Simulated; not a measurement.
AgAuO$_{2}$ (space group P2_1/c)

```
AgAuO2
1.0
    5.66228     0.00000     0.00000
    0.00000     3.85292     0.00000
   -1.38248     0.00000     5.30081
Ag Au O
2 2 4
Cartesian
  2.83114   1.92646   0.00000
  2.13990   0.00000   2.65040
 -0.69124   1.92646   2.65040
  0.00000   0.00000   0.00000
  0.04270   0.79421   4.13358
  4.23710   3.05871   1.16723
  3.54586   2.72067   3.81763
  0.73394   1.13225   1.48318
```

E(V) scan at fixed shape, V₀ the volume above. The atoms relax within the cell's symmetry.

Level of theory: r2SCAN (plane waves to 500 eV, PAW, scalar-relativistic). k mesh 6×9×6 (Γ-centred), Fermi-Dirac smearing 0.05 eV. Energies are smeared free energies. Stress and pressure are positive under compression. AgAuO2 is run without spin polarisation and with no Hubbard U. AgAuO2 was relaxed with its symmetry unable to fall. Spin-orbit coupling is left out, though Au is heavy. This structure of AgAuO2 comes from the Materials Project and wasn't matched to a measured cell, so whether it has been observed is unchecked. The zero of ΔE is the relaxed starting cell.

Q: What ΔE (eV/atom) and P (GPa) does the calculation give at V/V₀ = 0.950, 0.980, 1.020, 1.040, 1.060?

A: 
| V/V₀ | ΔE (eV/atom) | P (GPa) |
|---|---|---|
| 0.950 | 0.0105 | 4.93 |
| 0.980 | 0.0016 | 1.79 |
| 1.020 | 0.0015 | -1.65 |
| 1.040 | 0.0057 | -3.07 |
| 1.060 | 0.0124 | -4.37 |

(Under strain, the slope of the energy per volume gives the stress and its curvature an elastic modulus.)
